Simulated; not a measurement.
Clean, relaxed (100) surface of LaMg, space group Pm-3m (No. 221) (top face towards +c):

```yaml
crystal:
  lattice:
    - [3.96500, 0.00000, 0.00000]
    - [0.00000, 3.96500, 0.00000]
    - [0.00000, 0.00000, 22.94750]
  atoms:
    - { symbol: Mg, position: [0.50000, 0.50000, 0.37041] }
    - { symbol: La, position: [0.00000, 0.00000, 0.45680] }
    - { symbol: Mg, position: [0.50000, 0.50000, 0.54255] }
    - { symbol: La, position: [0.00000, 0.00000, 0.62450] }
```

These are results of DFT PBE, scalar-relativistic, plane waves, PAW, not measurements. Cutoff 420 eV; k points 7×7×1 on the computed 4-atom cell (Γ-centred); Gaussian smearing, width 0.10 eV; no spin polarisation. A dipole correction removes the field between periodic images along c.

Several species are adsorbed on the top face in turn, one per 15.7 Å², without spin polarisation, so weakly bound open-shell ends would lie too high. E_ads counts from the clean slab and the free adsorbate (spin-polarised where open-shell); negative means bound. Each value is the lowest end among the sites tried, with the slab's lower part held and a dipole correction; heights count from the highest slab atom.

Q: Order them from strongest to weakest binding.
A. NH
B. H (atom)
C. H2O

A: A (-6.19 eV), B (-2.88 eV), C (-0.64 eV).

Q: Where do they sit, and how do they change the surface?

A: 
```
adsorbate  sites tried  E_ads (eV)  closest contact with each bonded element  bonded neighbours  height (Å)  Δp (e·Å)
 H (atom)            3       -2.88                  H–Mg 2.12 Å; H–La 2.81 Å                  5        0.13    -0.030
       NH            3       -6.19                  N–Mg 2.18 Å; N–La 2.57 Å                  5        0.27    +0.037
      H2O            3       -0.64                               O–La 2.65 Å                  1        2.44    +0.006
```

Adsorbates that don't bind, break up or rebuild the slab are left out.

Each end is a local minimum or symmetric point. Spin-orbit coupling is left out, which matters for the bands of heavy elements. A slab's gap narrower than the smearing isn't settled.

For H (atom): the change of work function follows from the dipole (Helmholtz): Δφ = −(e/ε0)·Δp/A = −180.95 V·Å × (-0.030 e·Å) / 15.7 Å² = +0.35 eV, against +0.35 eV computed; strictly the dipole sets the difference between the two faces. The added dipole points into the slab (negative end outward), which raises the work function.

Wall times, where recorded: PBE cell relaxation (2 runs, 2 atoms), 2.1 to 3.4 s each; PBE relaxation (11 runs, 4 to 7 atoms), 8.6 s to 10 min each. They ran on 4 threads of Arm Neoverse N1 or Intel Xeon Platinum 8488C (Sapphire Rapids). Launch command: `dft run input.yaml --threads 4 --pin off --max-ram 10240MiB --backend cpu --events-out ev --progress --plain --runs-dir out`. Each time covers all that its run computed. The hosts were shared with other jobs. The program was a development build.
